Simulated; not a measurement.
Input file for the program:

Input:
```yaml
crystal:
  lattice:
    - [4.2386674417, 6.028590942, 0.0]
    - [-4.2386674417, 6.028590942, 0.0]
    - [-3.5099767625, 0.0, 7.1229471183]
  atoms:
    - { symbol: K, position: [0.2143555926, 0.7856444074, 0.6831741039] }
    - { symbol: K, position: [0.7856444074, 0.2143555926, 0.3168258961] }
    - { symbol: K, position: [0.5, 0.0, 0.0] }
    - { symbol: K, position: [0.0, 0.5, 0.0] }
    - { symbol: K, position: [0.6652801259, 0.6652801259, 0.5] }
    - { symbol: K, position: [0.3347198741, 0.3347198741, 0.5] }
    - { symbol: Ge, position: [0.879821118, 0.120178882, 0.8423850175] }
    - { symbol: Ge, position: [0.120178882, 0.879821118, 0.1576149825] }
    - { symbol: S, position: [0.9476883632, 0.7516019101, 0.3050046835] }
    - { symbol: S, position: [0.0523116368, 0.2483980899, 0.6949953165] }
    - { symbol: S, position: [0.7516019101, 0.9476883632, 0.6949953165] }
    - { symbol: S, position: [0.2483980899, 0.0523116368, 0.3050046835] }
    - { symbol: S, position: [0.6259300824, 0.3740699176, 0.8607382836] }
    - { symbol: S, position: [0.3740699176, 0.6259300824, 0.1392617164] }
kpoints:
  mp_grid: { grid: [5, 5, 4] }
basis: { xc_grid: 2 }
hamiltonian:
  xc: lda
  pseudopotentials: { kind: paw }
scf:
  occupations: { method: gaussian, width: 0.01 }
relax:
  f_tol: 0.002
  max_steps: 60
  cell: { stress_tol: 0.008 }
output: { eigenvalues: true }
```

Output (shortened):

```
Pseudopotential: K, paw, valence charge 9
Pseudopotential: Ge, paw, valence charge 14
Pseudopotential: S, paw, valence charge 6
Functional definition: SPW92
Crystal: 14 atoms, lattice volume = 364.028 Å³
Basis set: ecut = 420 eV, 7135 PW (Γ), exchange–correlation on 100×100×108 points (8 copies of the dense FFT grid, shifted against one another)
Bands: 73, of which v1, the nominal top of the filled ones, is band 59 counted from 1 (58 counted from 0)
Symmetry: 4 space group operations
Space group: C2/m (ITA 12), of the structure as read, at distance tolerance 7.1e-5 Å
k-points: 33 of 100
SCF iter   1: F=—  HF=-22641.407057 eV  |F-HF|=—  |Δ(HF+E_count)|=         —  Δρ=6.45e-3  dr2=1.62e-1  ethr=1.77e-3  ⟨swp⟩=7.3  Hψ=10582  notcnv=0  defer=66
preconditioner: auto → Resta (q_TF=auto, 2.261 Å⁻¹)
SCF iter   2: F=—  HF=-22641.362540 eV  |F-HF|=—  |Δ(HF+E_count)|=   4.45e-2  Δρ=3.17e-3  dr2=2.84e-2  ethr=1.37e-4  ⟨swp⟩=2.1  Hψ=3469  notcnv=0  defer=265
SCF iter   3: F=—  HF=-22641.354573 eV  |F-HF|=—  |Δ(HF+E_count)|=   7.97e-3  Δρ=7.51e-4  dr2=2.24e-3  ethr=2.41e-5  ⟨swp⟩=2.0  Hψ=2734  notcnv=0  defer=265
SCF iter   4: F=—  HF=-22641.354322 eV  |F-HF|=—  |Δ(HF+E_count)|=   2.51e-4  Δρ=1.67e-4  dr2=1.59e-4  ethr=1.90e-6  ⟨swp⟩=2.0  Hψ=4057  notcnv=0  defer=265
SCF iter   5: F=—  HF=-22641.354301 eV  |F-HF|=—  |Δ(HF+E_count)|=   2.10e-5  Δρ=8.11e-5  dr2=2.04e-5  ethr=1.35e-7  ⟨swp⟩=2.0  Hψ=3891  notcnv=0  defer=265
SCF iter   6: F=—  HF=-22641.354339 eV  |F-HF|=—  |Δ(HF+E_count)|=   3.72e-5  Δρ=1.84e-5  dr2=1.80e-6  ethr=1.73e-8  ⟨swp⟩=2.4  Hψ=3731  notcnv=0  defer=265
SCF iter   7: F=—  HF=-22641.354339 eV  |F-HF|=—  |Δ(HF+E_count)|=   7.08e-7  Δρ=5.18e-6  dr2=1.36e-7  ethr=1.53e-9  ⟨swp⟩=2.0  Hψ=3893  notcnv=0  defer=265
SCF iter   8: F=-22641.354339 eV  HF=-22641.354339 eV  |F-HF|=3.13e-9  |Δ(HF+E_count)|=   7.11e-8  Δρ=1.31e-6  dr2=8.57e-9  ethr=8.47e-11  ⟨swp⟩=12.5  Hψ=10657  notcnv=0
SCF 1 converged in 8 iterations: F = -22641.354339 eV  dr2 = 8.57e-9
relax step   1: F+E_penalty+E_count = -22641.35433938 eV  Δ(F+E_penalty+E_count) = +0.000e0 eV  max|allowed force component| = 3.332e-3 eV/Å  Δτ_max = 0.0000 Å  P = -0.010 GPa  Ω = 364.028 Å³  (8 SCF iters, dr2 threshold 1.00e-7 eV, accepted)
Crystal: 14 atoms, lattice volume = 363.915 Å³
iter 1 solved again at ethr=2.36e-9 eV; its pass at ethr=3.10e-3 eV (dr2=2.79e-6 eV) is discarded
SCF iter   1: F=—  HF=-22641.354368 eV  |F-HF|=—  |Δ(HF+E_count)|=         —  Δρ=2.77e-5  dr2=2.67e-6  ethr=2.36e-9  ⟨swp⟩=3.0  Hψ=9533  notcnv=0
preconditioner: auto → Resta (q_TF=auto, 2.261 Å⁻¹)
SCF iter   2: F=—  HF=-22641.354368 eV  |F-HF|=—  |Δ(HF+E_count)|=   5.58e-7  Δρ=1.43e-5  dr2=6.50e-7  ethr=2.26e-9  ⟨swp⟩=2.5  Hψ=3821  notcnv=0
SCF iter   3: F=—  HF=-22641.354368 eV  |F-HF|=—  |Δ(HF+E_count)|=   1.29e-7  Δρ=2.74e-6  dr2=4.40e-8  ethr=5.51e-10  ⟨swp⟩=2.5  Hψ=3627  notcnv=0
SCF iter   4: F=—  HF=-22641.354368 eV  |F-HF|=—  |Δ(HF+E_count)|=   5.17e-9  Δρ=8.94e-7  dr2=3.75e-9  ethr=3.73e-11  ⟨swp⟩=2.0  Hψ=4158  notcnv=0
SCF iter   5: F=-22641.354368 eV  HF=-22641.354368 eV  |F-HF|=0.00e0  |Δ(HF+E_count)|=   1.02e-9  Δρ=3.67e-7  dr2=3.88e-10  ethr=1.00e-12  ⟨swp⟩=4.8  Hψ=8263  notcnv=0
SCF 2 converged in 5 iterations: F = -22641.354368 eV  dr2 = 3.88e-10
relax step   2: F+E_penalty+E_count = -22641.35436753 eV  Δ(F+E_penalty+E_count) = -2.815e-5 eV  max|allowed force component| = 1.559e-3 eV/Å  Δτ_max = 0.0009 Å  P = -0.003 GPa  Ω = 363.915 Å³  energy of the carried Pulay correction = +7.838e-6 eV  (5 SCF …
Crystal: 14 atoms, lattice volume = 363.852 Å³
Basis set: ecut = 420 eV, 7131 PW (Γ), exchange–correlation on 100×100×108 points (8 copies of the dense FFT grid, shifted against one another)
iter 1 solved again at ethr=6.49e-9 eV; its pass at ethr=3.10e-3 eV (dr2=7.66e-6 eV) is discarded
SCF iter   1: F=—  HF=-22641.354383 eV  |F-HF|=—  |Δ(HF+E_count)|=         —  Δρ=4.65e-5  dr2=6.68e-6  ethr=6.49e-9  ⟨swp⟩=3.1  Hψ=9667  notcnv=0
preconditioner: auto → Resta (q_TF=auto, 2.261 Å⁻¹)
SCF iter   2: F=—  HF=-22641.354382 eV  |F-HF|=—  |Δ(HF+E_count)|=   1.20e-6  Δρ=2.46e-5  dr2=1.72e-6  ethr=5.66e-9  ⟨swp⟩=2.7  Hψ=3859  notcnv=0
SCF iter   3: F=—  HF=-22641.354382 eV  |F-HF|=—  |Δ(HF+E_count)|=   2.59e-7  Δρ=4.28e-6  dr2=1.08e-7  ethr=1.45e-9  ⟨swp⟩=2.3  Hψ=3836  notcnv=0
SCF iter   4: F=—  HF=-22641.354382 eV  |F-HF|=—  |Δ(HF+E_count)|=   1.00e-8  Δρ=1.26e-6  dr2=6.72e-9  ethr=9.16e-11  ⟨swp⟩=2.0  Hψ=4158  notcnv=0
SCF iter   5: F=—  HF=-22641.354382 eV  |F-HF|=—  |Δ(HF+E_count)|=  7.35e-10  Δρ=5.28e-7  dr2=9.22e-10  ethr=5.70e-12  ⟨swp⟩=2.0  Hψ=4157  notcnv=0
SCF iter   6: F=-22641.354382 eV  HF=-22641.354382 eV  |F-HF|=4.37e-11  |Δ(HF+E_count)|=  7.28e-11  Δρ=1.50e-7  dr2=1.06e-10  ethr=1.00e-12  ⟨swp⟩=6.0  Hψ=8923  notcnv=0
SCF 3 converged in 6 iterations: F = -22641.354382 eV  dr2 = 1.06e-10
relax step   3: F+E_penalty+E_count = -22641.35438166 eV  Δ(F+E_penalty+E_count) = -1.413e-5 eV  max|allowed force component| = 7.937e-4 eV/Å  Δτ_max = 0.0015 Å  P =  0.000 GPa  Ω = 363.852 Å³  energy of the carried Pulay correction = +1.227e-5 eV  (6 SCF …
Crystal: 14 atoms, lattice volume = 363.852 Å³
iter 1 solved again at ethr=4.49e-8 eV; its pass at ethr=3.10e-3 eV (dr2=5.30e-5 eV) is discarded
SCF iter   1: F=—  HF=-22641.354345 eV  |F-HF|=—  |Δ(HF+E_count)|=         —  Δρ=1.79e-5  dr2=2.44e-8  ethr=4.49e-8  ⟨swp⟩=5.6  Hψ=18475  notcnv=0
preconditioner: auto → Resta (q_TF=auto, 2.261 Å⁻¹)
SCF iter   2: F=—  HF=-22641.354369 eV  |F-HF|=—  |Δ(HF+E_count)|=   2.49e-5  Δρ=9.03e-6  dr2=6.30e-9  ethr=2.07e-11  ⟨swp⟩=2.5  Hψ=3391  notcnv=0
SCF iter   3: F=—  HF=-22641.354370 eV  |F-HF|=—  |Δ(HF+E_count)|=   4.61e-7  Δρ=3.61e-7  dr2=5.60e-10  ethr=5.34e-12  ⟨swp⟩=1.3  Hψ=2463  notcnv=0
SCF iter   4: F=—  HF=-22641.354370 eV  |F-HF|=—  |Δ(HF+E_count)|=  2.11e-10  Δρ=6.16e-8  dr2=1.95e-11  ethr=1.00e-12  ⟨swp⟩=2.0  Hψ=2934  notcnv=0
SCF iter   5: F=-22641.354370 eV  HF=-22641.354370 eV  |F-HF|=7.28e-12  |Δ(HF+E_count)|=  7.28e-12  Δρ=2.31e-8  dr2=2.09e-12  ethr=1.00e-12  ⟨swp⟩=5.7  Hψ=9053  notcnv=0
SCF 4 converged in 5 iterations: F = -22641.354370 eV  dr2 = 2.09e-12
relax step   4: F+E_penalty+E_count = -22641.35436993 eV  Δ(F+E_penalty+E_count) = +1.174e-5 eV  max|allowed force component| = 7.956e-4 eV/Å  Δτ_max = 0.0000 Å  P =  0.000 GPa  Ω = 363.852 Å³  stress off target by 6.52e-4 GPa  SCF on the basis re-selected at …
basis re-selected at this cell: Δ(F+E_penalty+E_count) = +1.174e-5 eV, ΔP =  0.000 GPa vs the last step
the relaxation is at rest under the 4 symmetry operations that the run kept from its start: a minimum is not shown …
SCF converged after 5 iterations
Stability not checked: this state was not tested for a lower state beside it, because too few of the mixer's solves of this state at the end of the SCF gave a …
Free energy (F): -22641.354370 eV
Harris-Foulkes:  -22641.354370 eV  (|F-HF|=7.28e-12)
Internal energy: -22641.354370 eV  (E = F + TS)
E sigma→0 (E₀):  -22641.354370 eV
Fermi energy:    5.656964 eV
--- Per-component energies (eV) ---
  E_band       = -990.655489
  E_kinetic    = 2397.013209
  E_local      = -10549.665202  (includes V_loc(G=0)·N_el)
  E_nonlocal   = 1116.611274
  E_hartree    = 4272.700609
  E_xc         = -1530.628166
  E_vxc        = -1644.290523  (∫ρ·V_xc dr)
  E_paw        = -11755.131058  (= ΣΔE_a)
  E_vpaw       = -855.726069  (= ΣTr[D̂ρ^β])
  E_aug_tail   = 0.000572  (compensation charges beyond the density's cutoff)
  E_ewald      = -6598.536445
  E_core_change = 6.280837  (= ΣΔE_core)
  E_smearing   =  0.000000  (= −TS)
  E_closure    =  0.000000  (closes the sum)
  Σ components = -22641.354370   (vs F -22641.354370, Δ=0.00e0)
  [band-id]    e_kinetic+e_local+e_nonlocal+2·e_hartree+e_vxc+e_vpaw+e_augmentation_tail = -990.655520   (vs E_band -990.655489, Δ=-3.14e-5)
--- Forces (eV/Å), atoms counted from 1 ---
  atom   1  K     -0.00009706     0.00000000    -0.00016735
  atom   2  K      0.00009706     0.00000000     0.00016735
  atom   3  K      0.00000000     0.00000000     0.00000000
  atom   4  K      0.00000000     0.00000000     0.00000000
  atom   5  K      0.00000000     0.00060548     0.00000000
  atom   6  K      0.00000000    -0.00060548     0.00000000
  atom   7  Ge     0.00079557     0.00000000    -0.00030528
  atom   8  Ge    -0.00079557     0.00000000     0.00030528
  atom   9  S     -0.00034774    -0.00038054     0.00016469
  atom  10  S      0.00034774     0.00038054    -0.00016469
  atom  11  S      0.00034774    -0.00038054    -0.00016469
  atom  12  S     -0.00034774     0.00038054     0.00016469
  atom  13  S     -0.00000438     0.00000000     0.00002818
  atom  14  S      0.00000438     0.00000000    -0.00002818
  max |Σ_I F_I| component: 0.00e0 eV/Å
--- Stress (GPa, compression-positive) ---
       -0.000111       0.000000      -0.000639
        0.000000      -0.000329       0.000000
       -0.000639       0.000000       0.000103
  P = ⅓ Tr σ = -0.0001 GPa (-0.001 kbar)
--- Band table (eV; the first three rows and the last of 33) ---
  k-point 0: bands = ["-24.6553", "-24.6272", "-24.5301", "-24.5231", "-24.3959", "-24.3888", "-19.8653", "-19.8073", "-19.8024", "-19.7923", "-19.7882", "-19.7548", "-19.7517", "-19.6880", "-19.6858", "-19.6285", "-8.7917", "-8.6784", "-8.5846", "-8.5823", …
  k-point 1: bands = ["-24.6547", "-24.6279", "-24.5293", "-24.5238", "-24.3967", "-24.3880", "-19.8653", "-19.8073", "-19.8024", "-19.7923", "-19.7882", "-19.7548", "-19.7517", "-19.6880", "-19.6858", "-19.6285", "-8.8330", "-8.6769", "-8.5851", "-8.5533", …
  k-point 2: bands = ["-24.6541", "-24.6285", "-24.5284", "-24.5246", "-24.3976", "-24.3873", "-19.8653", "-19.8073", "-19.8024", "-19.7923", "-19.7882", "-19.7548", "-19.7517", "-19.6880", "-19.6858", "-19.6285", "-8.8734", "-8.6718", "-8.5677", "-8.5154", …
  k-point 32: bands = ["-24.6542", "-24.6279", "-24.5290", "-24.5244", "-24.3943", "-24.3907", "-19.8653", "-19.8073", "-19.8024", "-19.7924", "-19.7882", "-19.7548", "-19.7517", "-19.6880", "-19.6858", "-19.6285", "-9.0260", "-8.6754", "-8.5808", "-8.5597", …
--- Relaxed structure (3 steps of the walk, 3 accepted, 1 SCFs on fresh bases) ---
  F+E_penalty+E_count = -22641.35436993 eV   max|allowed force component| = 7.956e-4 eV/Å   (the final SCF, on the basis selected at the relaxed cell)
  cell:  # Å, volume = 363.8517 Å³
    - [4.238990979755555, 6.029064233970788, 0.0014300937838006805]
    - [-4.238990979755555, 6.029064233970788, -0.0014300937838006805]
    - [-3.5078414519421592, 0.0, 7.117210483694315]
  atoms:
    - { symbol: K, position: [0.21433524134801002, 0.78566475865199, 0.6830934293955111] }
    - { symbol: K, position: [0.7856647586519904, 0.21433524134800994, 0.31690657060448907] }
    - { symbol: K, position: [0.5000000000000001, 7.348180224020506e-17, 0.0] }
    - { symbol: K, position: [7.348180224020506e-17, 0.5000000000000001, 0.0] }
    - { symbol: K, position: [0.6652470258616455, 0.6652470258616455, 0.5] }
    - { symbol: K, position: [0.3347529741383545, 0.33475297413835436, 0.5] }
    - { symbol: Ge, position: [0.8797631642207073, 0.12023683577929295, 0.8423882401357807] }
    - { symbol: Ge, position: [0.1202368357792929, 0.8797631642207073, 0.15761175986421946] }
    - { symbol: S, position: [0.9478539705769006, 0.7513987765563658, 0.305129076295281] }
    - { symbol: S, position: [0.05214602942309976, 0.24860122344363417, 0.6948709237047193] }
    - { symbol: S, position: [0.7513987765563659, 0.9478539705769002, 0.6948709237047193] }
    - { symbol: S, position: [0.2486012234436343, 0.052146029423099566, 0.305129076295281] }
    - { symbol: S, position: [0.6260389207497328, 0.3739610792502675, 0.8610741198388209] }
    - { symbol: S, position: [0.37396107925026745, 0.6260389207497328, 0.1389258801611791] }
```

Cost: very roughly 5 core-minutes on shared cores.

The workflow started from a Materials Project entry (that database holds measured and hypothetical structures alike); the Crystallography Open Database copy checked does not list it. Its standing as an ambient phase is unchecked. The LDA relaxation kept the symmetry of its start; whether a distortion lowers the energy is not shown. Scalar-relativistic: spin–orbit coupling is off unless named, which matters more the heavier the elements.

Potentials: the later of the program's two PAW sets.

The program is a plane-wave DFT code.
